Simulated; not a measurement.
K2NaFeF6:
```xyz
10
Lattice="0.0000 4.1436 4.1436 4.1436 0.0000 4.1436 4.1436 4.1436 0.0000" Properties=species:S:1:pos:R:3 pbc="T T T"
K      2.0718     2.0718     2.0718
K      6.2153     6.2153     6.2153
Na     4.1436     4.1436     4.1436
Fe     0.0000     0.0000     0.0000
F      4.1436     4.1436     6.3537
F      4.1436     4.1436     1.9334
F      6.3537     4.1436     4.1436
F      1.9334     4.1436     4.1436
F      4.1436     6.3537     4.1436
F      4.1436     1.9334     4.1436
```
The run is spin-polarised.

Relaxed with r²SCAN. The run started spin-polarised and ended ferromagnetic.

Give charges and volumes of the independent atoms from Bader basins, r²SCAN (plane waves, PAW).



| atom | Bader charge (e) | Bader volume (Å³) |
|---|---|---|
| K1 | +0.90 | 19.0 |
| Na3 | +0.90 | 7.3 |
| Fe4 | +2.07 | 7.1 |
| F5 | -0.80 | 15.0 |

Space group Fm-3m. The first step of the workflow began from a Materials Project structure, measured or hypothetical; the Crystallography Open Database copy checked does not list it. Its standing as an ambient phase is unchecked. Symmetry was held in the r²SCAN relaxation; its stability against distortions is not shown here. Spin order of the final state: ferromagnetic, chosen from 3 collinear starts compared on coarse meshes (ties went to the first, and starts can fall back to one state), not a proven ground state. Other orbital occupations within this spin state were not tried. No Hubbard U is applied.

Potentials: the later of the program's two PAW sets.
